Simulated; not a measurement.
The relaxed structure here is a generated cell of SnTe: the first start was made by placing the elements on the sites of a structure type, and the end was not matched to a known phase here, so it may be hypothetical. Known forms of SnTe include space group No. 225.

The end point of a relaxation of SnTe. Space group P6/mmm (No. 191), AFLOW prototype AB_hP6_191_f_ad (B35, as in CoSn). Level of theory: PBE (plane waves to 420 eV, PAW, scalar-relativistic).

```xyz
6
Lattice="7.0173 0.0000 0.0000 -3.5086 6.0771 0.0000 0.0000 0.0000 4.8245" Properties=species:S:1:pos:R:3 pbc="T T T"
Sn     3.5086     0.0000     0.0000
Sn     1.7543     3.0386     0.0000
Sn    -1.7543     3.0386     0.0000
Te     0.0000     0.0000     0.0000
Te     0.0000     4.0514     2.4122
Te     3.5086     2.0257     2.4122
```

```yaml
volume_per_atom: 34.29 Å³
density: 5.96 g/cm³
band_gap: zero (metallic)
Density of states at the Fermi level: about 0.35 states/eV/atom (0.05 eV Fermi–Dirac broadening, 8×8×10 k-mesh)
shortest_distances: Sn–Te 3.15 Å; Sn–Sn 3.51 Å
k-mesh: 8×8×10
```

Band energies at high-symmetry points (eV from the Fermi level; labels of this space group; no spin-orbit coupling), from −5 eV up to 3.6 eV:

```tsv
point	energies
Γ	-4.10 -3.75 -3.75 -1.97 -1.66 -0.75 -0.75 -0.31 -0.31 0.01 0.91 0.91 3.40 3.40 3.41
M	-3.58 -2.97 -2.61 -2.03 -2.01 -1.90 -0.67 -0.55 -0.17 0.49 0.84 1.08 1.82 2.64 2.79 3.14
K	-3.29 -3.29 -2.49 -2.49 -1.43 -1.17 -1.17 -0.80 -0.37 0.44 1.21 1.85 1.85 2.04 2.04 3.05 3.05
A	-3.73 -3.73 -3.15 -3.15 -1.21 -1.17 -1.17 1.10 1.92 1.92 2.48
L	-3.85 -3.26 -3.04 -1.94 -1.79 -1.79 -0.78 -0.77 -0.10 0.26 0.40 3.05 3.25 3.29 3.43
H	-3.99 -2.76 -2.76 -2.56 -2.56 -0.90 -0.59 -0.48 -0.48 0.49 1.51 1.51 1.92 3.42 3.42
```

No spin polarisation in the result.

The run could not lower the symmetry of its start; a shaken copy of this end point relaxes with PBE to P1 (No. 1) at a tolerance of 0.01 Å, Pm (No. 6) at 0.1 Å, 0.14 eV/atom lower.
